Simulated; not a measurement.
A run. Input:

Input:
```yaml
crystal:
  lattice:
    - [6.2259066171, 0.0, 0.0]
    - [-3.1129533086, 5.391793292, 0.0]
    - [0.0, 0.0, 3.7092866591]
  atoms:
    - { symbol: Ti, position: [0.416992834, 0.416992834, 0.5] }
    - { symbol: Ti, position: [0.0, 0.583007166, 0.5] }
    - { symbol: Ti, position: [0.583007166, 0.0, 0.5] }
    - { symbol: P, position: [0.6666666667, 0.3333333333, 0.0] }
    - { symbol: P, position: [0.3333333333, 0.6666666667, 0.0] }
    - { symbol: P, position: [0.0, 0.0, 0.5] }
    - { symbol: Os, position: [0.7472225487, 0.7472225487, 0.0] }
    - { symbol: Os, position: [0.0, 0.2527774513, 0.0] }
    - { symbol: Os, position: [0.2527774513, 0.0, 0.0] }
kpoints:
  mp_grid: { grid: [8, 8, 11] }
hamiltonian:
  xc: r2scan
  pseudopotentials: { kind: paw }
scf:
  occupations: { method: gaussian, width: 0.05 }
relax:
  f_tol: 0.01
  max_steps: 60
  cell: { stress_tol: 0.015 }
output: { eigenvalues: true }
```

Output (shortened):

```
Pseudopotential: Ti, paw, valence charge 12
Pseudopotential: P, paw, valence charge 5
Pseudopotential: Os, paw, valence charge 16
Functional definition: r2SCAN
Crystal: 9 atoms, lattice volume = 124.516 Å³
Basis set: ecut = 500 eV, 3157 PW (Γ), exchange–correlation on 192×192×120 points (64 copies of the dense FFT grid, shifted against one another)
Bands: 60, of which v1, the nominal top of the filled ones, is band 50 counted from 1 (49 counted from 0)
Symmetry: 12 space group operations
Space group: P-62m (ITA 189), of the structure as read, at distance tolerance 5.0e-5 Å
k-points: 60 of 704 (time reversal used)
SCF iter   1: F=—  HF=-43991.758998 eV  |F-HF|=—  |Δ(HF+E_count)|=         —  Δρ=2.83e-2  dr2=1.95e0  dr2_τ=3.38e-1  ethr=1.77e-3  ⟨swp⟩=6.7  Hψ=13219  notcnv=0
preconditioner: auto → Kerker (q_TF=auto, 2.626 Å⁻¹)
SCF iter   2: F=—  HF=-43991.788912 eV  |F-HF|=—  |Δ(HF+E_count)|=   2.99e-2  Δρ=1.35e-2  dr2=2.99e-1  dr2_τ=1.49e-1  ethr=1.77e-3  ⟨swp⟩=3.0  Hψ=5776  notcnv=0  defer=280
SCF iter   3: F=—  HF=-43991.781850 eV  |F-HF|=—  |Δ(HF+E_count)|=   7.06e-3  Δρ=4.30e-3  dr2=1.83e-2  dr2_τ=7.57e-4  ethr=3.02e-4  ⟨swp⟩=2.0  Hψ=4548  notcnv=0  defer=280
SCF iter   4: F=—  HF=-43991.788484 eV  |F-HF|=—  |Δ(HF+E_count)|=   6.63e-3  Δρ=1.25e-3  dr2=2.07e-3  dr2_τ=2.32e-4  ethr=1.85e-5  ⟨swp⟩=2.0  Hψ=5150  notcnv=0  defer=280
SCF iter   5: F=—  HF=-43991.788630 eV  |F-HF|=—  |Δ(HF+E_count)|=   1.47e-4  Δρ=2.75e-4  dr2=1.20e-4  dr2_τ=7.10e-6  ethr=2.09e-6  ⟨swp⟩=2.4  Hψ=5395  notcnv=0  defer=280
SCF iter   6: F=—  HF=-43991.788694 eV  |F-HF|=—  |Δ(HF+E_count)|=   6.34e-5  Δρ=1.05e-4  dr2=2.68e-5  dr2_τ=7.66e-7  ethr=1.21e-7  ⟨swp⟩=2.0  Hψ=4750  notcnv=0  defer=280
SCF iter   7: F=—  HF=-43991.788710 eV  |F-HF|=—  |Δ(HF+E_count)|=   1.66e-5  Δρ=2.11e-5  dr2=7.46e-7  dr2_τ=8.64e-8  ethr=2.70e-8  ⟨swp⟩=2.0  Hψ=5067  notcnv=0  defer=280
SCF iter   8: F=-43991.788711 eV  HF=-43991.788711 eV  |F-HF|=3.19e-8  |Δ(HF+E_count)|=   3.60e-7  Δρ=6.87e-6  dr2=8.40e-8  dr2_τ=1.94e-9  ethr=1.01e-10  ⟨swp⟩=10.9  Hψ=14406  notcnv=0
SCF 1 converged in 8 iterations: F = -43991.788711 eV  dr2 = 8.40e-8
relax step   1: F+E_penalty+E_count = -43991.78871070 eV  Δ(F+E_penalty+E_count) = +0.000e0 eV  max|allowed force component| = 1.263e-2 eV/Å  Δτ_max = 0.0000 Å  P = -0.055 GPa  Ω = 124.516 Å³  (8 SCF iters, dr2 threshold 1.00e-7 eV, accepted)
Crystal: 9 atoms, lattice volume = 124.443 Å³
iter 1 solved again at ethr=2.39e-7 eV; its pass at ethr=3.10e-3 eV (dr2=2.37e-4 eV) is discarded
SCF iter   1: F=—  HF=-43991.787399 eV  |F-HF|=—  |Δ(HF+E_count)|=         —  Δρ=5.12e-4  dr2=2.73e-4  dr2_τ=3.04e-3  ethr=2.39e-7  ⟨swp⟩=3.0  Hψ=17390  notcnv=0
preconditioner: auto → Kerker (q_TF=auto, 2.626 Å⁻¹)
SCF iter   2: F=—  HF=-43991.788934 eV  |F-HF|=—  |Δ(HF+E_count)|=   1.53e-3  Δρ=2.48e-4  dr2=5.80e-5  dr2_τ=9.13e-6  ethr=2.39e-7  ⟨swp⟩=2.0  Hψ=6399  notcnv=0
SCF iter   3: F=—  HF=-43991.788940 eV  |F-HF|=—  |Δ(HF+E_count)|=   6.32e-6  Δρ=1.31e-4  dr2=1.99e-5  dr2_τ=1.49e-6  ethr=5.86e-8  ⟨swp⟩=2.0  Hψ=3938  notcnv=0
SCF iter   4: F=—  HF=-43991.788943 eV  |F-HF|=—  |Δ(HF+E_count)|=   2.69e-6  Δρ=5.75e-5  dr2=6.71e-6  dr2_τ=5.57e-7  ethr=2.01e-8  ⟨swp⟩=2.0  Hψ=4909  notcnv=0
SCF iter   5: F=-43991.788942 eV  HF=-43991.788942 eV  |F-HF|=7.71e-8  |Δ(HF+E_count)|=   3.14e-7  Δρ=1.62e-5  dr2=3.30e-7  dr2_τ=1.55e-8  ethr=6.45e-10  ⟨swp⟩=3.9  Hψ=13260  notcnv=0
SCF 2 converged in 5 iterations: F = -43991.788942 eV  dr2 = 3.30e-7
relax step   2: F+E_penalty+E_count = -43991.78894236 eV  Δ(F+E_penalty+E_count) = -2.317e-4 eV  max|allowed force component| = 8.386e-2 eV/Å  Δτ_max = 0.0019 Å  P = -0.002 GPa  Ω = 124.443 Å³  energy of the carried Pulay correction = +4.109e-5 eV  (5 SCF …
Crystal: 9 atoms, lattice volume = 124.470 Å³
iter 1 solved again at ethr=9.90e-8 eV; its pass at ethr=3.10e-3 eV (dr2=9.80e-5 eV) is discarded
SCF iter   1: F=—  HF=-43991.788507 eV  |F-HF|=—  |Δ(HF+E_count)|=         —  Δρ=2.64e-4  dr2=9.68e-5  dr2_τ=2.20e-3  ethr=9.90e-8  ⟨swp⟩=2.1  Hψ=15279  notcnv=0
preconditioner: auto → Kerker (q_TF=auto, 2.626 Å⁻¹)
SCF iter   2: F=—  HF=-43991.789289 eV  |F-HF|=—  |Δ(HF+E_count)|=   7.82e-4  Δρ=1.37e-4  dr2=1.50e-5  dr2_τ=1.83e-6  ethr=9.78e-8  ⟨swp⟩=2.0  Hψ=6578  notcnv=0
SCF iter   3: F=—  HF=-43991.789290 eV  |F-HF|=—  |Δ(HF+E_count)|=   1.62e-6  Δρ=6.30e-5  dr2=7.33e-6  dr2_τ=7.46e-7  ethr=1.52e-8  ⟨swp⟩=2.0  Hψ=4653  notcnv=0
SCF iter   4: F=—  HF=-43991.789290 eV  |F-HF|=—  |Δ(HF+E_count)|=   2.82e-7  Δρ=2.34e-5  dr2=9.39e-7  dr2_τ=1.03e-7  ethr=7.40e-9  ⟨swp⟩=2.1  Hψ=4453  notcnv=0
SCF iter   5: F=-43991.789290 eV  HF=-43991.789290 eV  |F-HF|=7.26e-9  |Δ(HF+E_count)|=   8.18e-8  Δρ=9.53e-6  dr2=9.25e-8  dr2_τ=7.10e-9  ethr=4.44e-10  ⟨swp⟩=5.1  Hψ=12836  notcnv=0
SCF 3 converged in 5 iterations: F = -43991.789290 eV  dr2 = 9.25e-8
relax step   3: F+E_penalty+E_count = -43991.78929001 eV  Δ(F+E_penalty+E_count) = -3.477e-4 eV  max|allowed force component| = 1.509e-2 eV/Å  Δτ_max = 0.0020 Å  P = -0.024 GPa  Ω = 124.470 Å³  energy of the carried Pulay correction = +2.587e-5 eV  (5 SCF …
Crystal: 9 atoms, lattice volume = 124.459 Å³
iter 1 solved again at ethr=8.91e-9 eV; its pass at ethr=3.10e-3 eV (dr2=8.82e-6 eV) is discarded
SCF iter   1: F=—  HF=-43991.789273 eV  |F-HF|=—  |Δ(HF+E_count)|=         —  Δρ=6.34e-5  dr2=8.43e-6  dr2_τ=1.15e-4  ethr=8.91e-9  ⟨swp⟩=2.5  Hψ=14361  notcnv=0
preconditioner: auto → Kerker (q_TF=auto, 2.626 Å⁻¹)
SCF iter   2: F=—  HF=-43991.789310 eV  |F-HF|=—  |Δ(HF+E_count)|=   3.80e-5  Δρ=3.51e-5  dr2=2.73e-6  dr2_τ=5.58e-8  ethr=8.52e-9  ⟨swp⟩=2.0  Hψ=6559  notcnv=0
SCF iter   3: F=—  HF=-43991.789310 eV  |F-HF|=—  |Δ(HF+E_count)|=   2.74e-7  Δρ=1.08e-5  dr2=2.04e-7  dr2_τ=2.69e-8  ethr=2.76e-9  ⟨swp⟩=2.0  Hψ=5046  notcnv=0
SCF iter   4: F=—  HF=-43991.789310 eV  |F-HF|=—  |Δ(HF+E_count)|=   2.96e-8  Δρ=5.49e-6  dr2=4.97e-8  dr2_τ=3.07e-9  ethr=2.06e-10  ⟨swp⟩=2.0  Hψ=5016  notcnv=0
SCF iter   5: F=—  HF=-43991.789310 eV  |F-HF|=—  |Δ(HF+E_count)|=   2.61e-9  Δρ=3.91e-6  dr2=2.29e-8  dr2_τ=2.29e-9  ethr=1.44e-11  ⟨swp⟩=4.0  Hψ=11328  notcnv=0
SCF iter   6: F=-43991.789310 eV  HF=-43991.789310 eV  |F-HF|=1.31e-10  |Δ(HF+E_count)|=   1.77e-9  Δρ=8.00e-7  dr2=7.85e-10  dr2_τ=4.34e-11  ethr=1.44e-11  ⟨swp⟩=4.0  Hψ=11156  notcnv=0
SCF 4 converged in 6 iterations: F = -43991.789310 eV  dr2 = 7.85e-10
relax step   4: F+E_penalty+E_count = -43991.78931017 eV  Δ(F+E_penalty+E_count) = -2.015e-5 eV  max|allowed force component| = 1.042e-3 eV/Å  Δτ_max = 0.0005 Å  P = -0.001 GPa  Ω = 124.459 Å³  energy of the carried Pulay correction = +3.212e-5 eV  (6 SCF …
Crystal: 9 atoms, lattice volume = 124.459 Å³
Basis set: ecut = 500 eV, 3157 PW (Γ), exchange–correlation on 192×192×108 points (64 copies of the dense FFT grid, shifted against one another)
iter 1 solved again at ethr=8.94e-8 eV; its pass at ethr=3.10e-3 eV (dr2=8.85e-5 eV) is discarded
SCF iter   1: F=—  HF=-43991.789260 eV  |F-HF|=—  |Δ(HF+E_count)|=         —  Δρ=5.73e-5  dr2=7.58e-8  dr2_τ=5.36e-8  ethr=8.94e-8  ⟨swp⟩=3.8  Hψ=21968  notcnv=0
preconditioner: auto → Kerker (q_TF=auto, 2.626 Å⁻¹)
SCF iter   2: F=—  HF=-43991.789269 eV  |F-HF|=—  |Δ(HF+E_count)|=   9.60e-6  Δρ=2.90e-5  dr2=1.97e-8  dr2_τ=2.61e-7  ethr=7.66e-11  ⟨swp⟩=2.6  Hψ=6790  notcnv=0
SCF iter   3: F=—  HF=-43991.789277 eV  |F-HF|=—  |Δ(HF+E_count)|=   7.10e-6  Δρ=7.83e-7  dr2=6.29e-10  dr2_τ=3.07e-10  ethr=1.99e-11  ⟨swp⟩=2.0  Hψ=5605  notcnv=0
SCF iter   4: F=—  HF=-43991.789277 eV  |F-HF|=—  |Δ(HF+E_count)|=   2.42e-9  Δρ=3.74e-7  dr2=1.82e-10  dr2_τ=2.88e-11  ethr=1.00e-12  ⟨swp⟩=2.0  Hψ=4869  notcnv=0
SCF iter   5: F=—  HF=-43991.789277 eV  |F-HF|=—  |Δ(HF+E_count)|=  1.09e-10  Δρ=1.88e-7  dr2=6.55e-11  dr2_τ=4.13e-12  ethr=1.00e-12  ⟨swp⟩=1.9  Hψ=3753  notcnv=0
SCF iter   6: F=—  HF=-43991.789277 eV  |F-HF|=—  |Δ(HF+E_count)|=  7.28e-12  Δρ=1.10e-7  dr2=2.34e-11  dr2_τ=7.67e-13  ethr=1.00e-12  ⟨swp⟩=1.0  Hψ=3600  notcnv=0
SCF iter   7: F=-43991.789277 eV  HF=-43991.789277 eV  |F-HF|=3.64e-11  |Δ(HF+E_count)|=  4.37e-11  Δρ=3.99e-8  dr2=2.92e-12  dr2_τ=7.38e-14  ethr=1.00e-12  ⟨swp⟩=4.4  Hψ=14841  notcnv=0
SCF 5 converged in 7 iterations: F = -43991.789277 eV  dr2 = 2.92e-12
relax step   5: F+E_penalty+E_count = -43991.78927654 eV  Δ(F+E_penalty+E_count) = +3.363e-5 eV  max|allowed force component| = 1.029e-3 eV/Å  Δτ_max = 0.0000 Å  P = -0.001 GPa  Ω = 124.459 Å³  stress off target by 6.89e-3 GPa  SCF on the basis re-selected at …
basis re-selected at this cell: Δ(F+E_penalty+E_count) = +3.363e-5 eV, ΔP =  0.000 GPa vs the last step
the relaxation is at rest under the 12 symmetry operations that the run kept from its start: a minimum is not shown …
SCF converged after 7 iterations
Free energy (F): -43991.789277 eV
Harris-Foulkes:  -43991.789277 eV  (|F-HF|=3.64e-11)
Internal energy: -43991.781035 eV  (E = F + TS)
E sigma→0 (E₀):  -43991.785156 eV
Entropy (-TS):   -0.008242 eV (-0.916 meV/atom)
Fermi energy:    18.656391 eV
--- Per-component energies (eV) ---
  E_band       = -768.571467
  E_kinetic    = 2748.761571
  E_local      = -5781.190851  (includes V_loc(G=0)·N_el)
  E_nonlocal   = 112.343405
  E_hartree    = 2416.097137
  E_xc         = -1226.469543
  E_vxc        = -1557.230633  (∫ρ·V_xc dr)
  E_paw        = -32016.334394  (= ΣΔE_a)
  E_vpaw       = -1216.388954  (= ΣTr[D̂ρ^β])
  E_aug_tail   = -0.000146  (compensation charges beyond the density's cutoff)
  E_vtau       = 92.939843  (kinetic-family band-sum trace: ∫τ·v_τ [+ j·A + Jᵃ·Aᵃ] dr)
  E_ewald      = -10242.800277
  E_core_change = -2.187936  (= ΣΔE_core)
  E_smearing   = -0.008242  (= −TS)
  E_closure    = 0.000000  (closes the sum)
  Σ components = -43991.789277   (vs F -43991.789277, Δ=0.00e0)
  [band-id]    e_kinetic+e_local+e_nonlocal+2·e_hartree+e_vxc+e_vpaw+e_augmentation_tail+e_vtau = -768.571492   (vs E_band -768.571467, Δ=-2.42e-5)
--- Forces (eV/Å), atoms counted from 1 ---
  atom   1  Ti    -0.00051426    -0.00089073     0.00000000
  atom   2  Ti    -0.00051426     0.00089073     0.00000000
  atom   3  Ti     0.00102852     0.00000000     0.00000000
  atom   4  P      0.00000000     0.00000000     0.00000000
  atom   5  P      0.00000000     0.00000000     0.00000000
  atom   6  P      0.00000000     0.00000000     0.00000000
  atom   7  Os     0.00048989     0.00084851     0.00000000
  atom   8  Os     0.00048989    -0.00084851     0.00000000
  atom   9  Os    -0.00097978     0.00000000     0.00000000
  max |Σ_I F_I| component: 2.91e-17 eV/Å
--- Stress (GPa, compression-positive) ---
        0.001505       0.000000       0.000000
        0.000000       0.001505       0.000000
        0.000000       0.000000      -0.006886
  P = ⅓ Tr σ = -0.0013 GPa (-0.013 kbar)
--- Band table (eV; the first three rows and the last of 60) ---
  k-point 0: bands = ["-69.3541", "-69.3271", "-69.3271", "-41.0907", "-41.0738", "-41.0738", "-28.6521", "-28.3977", "-28.3977", "-28.1973", "-28.1973", "-28.1656", "-28.1255", "-28.0693", "-28.0693", "-16.3791", "-16.3504", "-16.3321", "-16.3321", …
  k-point 1: bands = ["-69.3541", "-69.3271", "-69.3271", "-41.0906", "-41.0736", "-41.0736", "-28.6518", "-28.3978", "-28.3978", "-28.1971", "-28.1971", "-28.1654", "-28.1272", "-28.0712", "-28.0712", "-16.3787", "-16.3546", "-16.3346", "-16.3346", …
  k-point 2: bands = ["-69.3540", "-69.3270", "-69.3270", "-41.0903", "-41.0731", "-41.0731", "-28.6511", "-28.3981", "-28.3981", "-28.1966", "-28.1966", "-28.1649", "-28.1318", "-28.0763", "-28.0763", "-16.3776", "-16.3658", "-16.3413", "-16.3413", …
  k-point 59: bands = ["-69.3537", "-69.3268", "-69.3268", "-41.0815", "-41.0790", "-41.0716", "-28.6463", "-28.3977", "-28.3954", "-28.2022", "-28.2001", "-28.1587", "-28.1504", "-28.0911", "-28.0906", "-16.3819", "-16.3776", "-16.3673", "-16.3314", …
--- Relaxed structure (4 steps of the walk, 4 accepted, 1 SCFs on fresh bases) ---
  F+E_penalty+E_count = -43991.78927654 eV   max|allowed force component| = 1.029e-3 eV/Å   (the final SCF, on the basis selected at the relaxed cell)
  cell:  # Å, volume = 124.4590 Å³
    - [6.231274393656413, 2.8892452889929687e-11, 1.5200254346697194e-19]
    - [-3.115637196853228, 5.396441922843482, 0.0]
    - [0.0, 0.0, 3.7011944543868758]
  atoms:
    - { symbol: Ti, position: [0.4168120259753103, 0.4168120259753103, 0.5] }
    - { symbol: Ti, position: [0.0, 0.5831879740246898, 0.5] }
    - { symbol: Ti, position: [0.5831879740246897, 0.0, 0.5] }
    - { symbol: P, position: [0.6666666666666667, 0.3333333333333333, 0.0] }
    - { symbol: P, position: [0.33333333333333326, 0.6666666666666667, 0.0] }
    - { symbol: P, position: [0.0, 0.0, 0.5] }
    - { symbol: Os, position: [0.7473800568685738, 0.7473800568685738, 0.0] }
    - { symbol: Os, position: [1.1093631918982857e-40, 0.2526199431314262, 0.0] }
    - { symbol: Os, position: [0.2526199431314262, 0.0, 0.0] }
```

Cost: about 5 core-minutes (a rough figure) on shared cores.

The workflow started from a Materials Project entry (that database holds measured and hypothetical structures alike); the Crystallography Open Database copy checked does not list it. Whether it is the stable phase at ambient conditions was not checked. The cell was relaxed with r²SCAN under the symmetry of its start; its stability against distortions is not shown here. The run is not spin-polarised. Spin–orbit coupling is left out wherever it is not named.

Potentials: the later of the program's two PAW sets.

The program is a plane-wave DFT code.
